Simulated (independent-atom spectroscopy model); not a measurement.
Simulated without chemical shifts from Dirac-Slater cross sections, dipole angular factors and TPP-2M paths; analyser transmission is flat. The TPP-2M gap parameter is set to 0, which shortens the paths if the solid is an insulator. At this photon energy non-dipole terms are ignored and TPP-2M is extrapolated. Listed are full shells bound by more than 14 eV, with kinetic energy above 150 eV and area above 1 % of the strongest (a doublet is listed only if both partners pass the cuts on binding and kinetic energy, and then whole if its stronger partner passes 1 %); Auger lines and the 2s levels of N, O and F are left out, and shallow levels are bands in real solids. Conditions: photon energy 2984.3 eV, 54.7° between source and analyser; density 9.165 g/cm³.

Task: Which composition gives this spectrum?

```
binding energy (eV)  relative intensity
               24.7                 2.8
               31.4                 1.5
               40.4                 2.1
               41.9                 1.5
               50.6                 1.6
               66.2                 1.6
               68.0                0.84
              103.3                 5.4
              110.8                 1.5
              167.6                41.3
              169.4                 1.8
              320.2                20.8
              366.2                10.5
              449.8                 8.4
              573.0                13.1
              583.4                 9.2
              820.8                15.0
              852.7                10.7
              870.0                 5.6
              870.8                 7.7
             1006.0                 5.9
             1008.6                 7.5
             1409.0               100.0
             1453.0                69.9
             1812.0                48.3
             2006.0                19.9
             2206.0                11.5
```

In this model the signal per atom, relative to the largest, is 1.00 for the peak at 1409.0, 0.376 for the peak at 820.8, 0.269 for the peak at 852.7.

A. Er₁₀Ni₃Te₂
B. Er₁₀Ni₃Te₄
C. Er₇Ni₂Te₂
D. Er₅Ni₂Te₂

Result: D. Assignments: 24.7 Er 5p3/2, 31.4 Er 5p1/2, 40.4 Te 4d5/2, 41.9 Te 4d3/2, 50.6 Er 5s, 66.2 Ni 3p3/2, 68.0 Ni 3p1/2, 103.3 Te 4p, 110.8 Ni 3s, 167.6 Er 4d, 169.4 Te 4s, 320.2 Er 4p3/2, 366.2 Er 4p1/2, 449.8 Er 4s, 573.0 Te 3d5/2, 583.4 Te 3d3/2, 820.8 Te 3p3/2, 852.7 Ni 2p3/2, 870.0 Ni 2p1/2, 870.8 Te 3p1/2, 1006.0 Te 3s, 1008.6 Ni 2s, 1409.0 Er 3d5/2, 1453.0 Er 3d3/2, 1812.0 Er 3p3/2, 2006.0 Er 3p1/2, 2206.0 Er 3s. Intensity over signal per atom gives Er 100.0/1.00 ≈ 100, Te 15.0/0.376 ≈ 40, Ni 10.7/0.269 ≈ 40, in the ratio 5 : 2 : 2.
